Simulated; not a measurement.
**Ta₂SiN: computed property card**

Ta$_{2}$SiN:
```yaml
crystal:
  lattice:
    - [3.19233, 0.00000, 0.00000]
    - [-1.59617, 2.76464, 0.00000]
    - [0.00000, 0.00000, 12.07830]
  atoms:
    - { symbol: Si, position: [0.33333, 0.66667, 0.75000] }
    - { symbol: Si, position: [0.66667, 0.33333, 0.25000] }
    - { symbol: Ta, position: [0.33333, 0.66667, 0.09492] }
    - { symbol: Ta, position: [0.66667, 0.33333, 0.59492] }
    - { symbol: Ta, position: [0.66667, 0.33333, 0.90508] }
    - { symbol: Ta, position: [0.33333, 0.66667, 0.40508] }
    - { symbol: N, position: [0.00000, 0.00000, 0.00000] }
    - { symbol: N, position: [0.00000, 0.00000, 0.50000] }
```

Space group P6_3/mmc (No. 194); conventional cell a = 3.1923 Å, b = 3.1923 Å, c = 12.0783 Å, α = 90.00°, β = 90.00°, γ = 120.00°.

Method: the unnamed program at the PBEsol level (PAW). The cell and atoms are relaxed at this level. Other levels are named where they apply.

### Cell and energy

```
Property                                                       Value
-----------------------------------------------------  -------------
Volume per atom                                             13.32 Å³
Density                                                  12.59 g/cm³
Formation energy from the elements (no fitted shifts)  -0.71 eV/atom
```

### Electronic structure

```
Item                                                                         Value
------------------------------------  --------------------------------------------
Electronic character                                             metallic (no gap)
Density of states at the Fermi level  0.36 states/eV per atom (mean over ±0.08 eV)
Gap with spin–orbit coupling                                       none (metallic)
```

### Mechanics

```
Property                                                                                      Value
--------------------------------------------  -----------------------------------------------------
Elastic constants (relaxed ions, GPa)         C11 = 292, C12 = 198, C13 = 214, C33 = 362, C44 = 185
Mechanical stability                                         stable (all eigenvalues of C positive)
Hill bulk and shear moduli                                                         242 and 88.1 GPa
Young's modulus                                                                             236 GPa
Poisson's ratio                                                                                0.34
Debye temperature from the elastic constants                                                  373 K
```

### Phonons

```
Item                                            Value
-----------------------------  ----------------------
Highest zone-centre frequency                527 cm⁻¹
Zone-centre stability          no imaginary mode at Γ
```

The start of the workflow was typed in or built on a structure type; neither database checked (COD, Materials Project) lists it. Its standing as an ambient phase is unchecked. The PBEsol relaxation kept the symmetry of its start. The run is not spin-polarised. As this level gives no gap, shear constants depend on the k-mesh and smearing (Fermi–Dirac, 0.1 eV here). As this level gives no gap, phonon frequencies hold no LO–TO term and depend on the k-mesh and smearing (Fermi–Dirac, 0.1 eV here). On the denser mesh and wider smearing of the elastic run this cell carries a stress of 0.4 GPa. The references are the lowest solids computed at this level, not always the standard phases (solids in place of the gases). Spin–orbit coupling is left out wherever it is not named.

Potentials: the later of the program's two PAW sets.
